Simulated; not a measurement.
An unreduced description of a crystal follows.

```xyz
4
Lattice="-2.9410 -2.9410 0.0000 0.0000 -5.8821 0.0000 5.8821 5.8821 5.8821" Properties=species:S:1:pos:R:3 pbc="T T T"
Li     4.1138    -0.4430     5.2889
Li     1.1728    -0.4430     2.3478
Li    -0.2977    -1.9135     0.8773
Li     2.6433    -1.9135     3.8183
```

**Question.** What is the symmetry of this crystal? Give space group, standard cell and sites.

**Answer.** Cubic, point group m-3m, Pearson symbol cF8, diamond structure; the primitive cell holds 2 atoms. Sites, in one of the equivalent choices of origin:

Space group Fd-3m, origin choice 1 (No. 227); a = 5.882 Å, b = 5.882 Å, c = 5.882 Å, α = 90.00°, β = 90.00°, γ = 90.00°

| atom | site | symmetry | x | y | z |
|---|---|---|---|---|---|
| Li | 8a | -43m | 0.0000 | 0.0000 | 0.0000 |

Relaxed structure: PBEsol, not spin-polarised, no dispersion term. The cell is a decorated prototype, which may or may not be a known phase. Analysis: spglib and pymatgen, 0.01 Å.
